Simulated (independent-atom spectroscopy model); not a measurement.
## Ni₂Ge: ion backscattering

Material: Ni₂Ge, density 9.106 g/cm³ (from a DFT-relaxed cell). Simulated ion backscattering from a thin film (Rutherford cross sections with L'Ecuyer screening, mean atomic weights, no energy loss or resonances); ideal resolution, and atoms about as light as the ion give no peak.

Conditions: 2.3 MeV ⁴He ions, scattering angle 170°.

```csv
energy (keV),assignment,relative intensity,kinematic factor,cross section (b/sr)
1754,Ni,100.0,0.7625,0.770
1848,Ge,65.5,0.8033,1.01
```

Q: How do the shares of the listed intensity compare with the atomic fractions?

A: Ni: 60.4 % of the intensity, 66.7 % of the atoms; Ge: 39.6 % of the intensity, 33.3 % of the atoms. The Rutherford cross section grows roughly as Z².
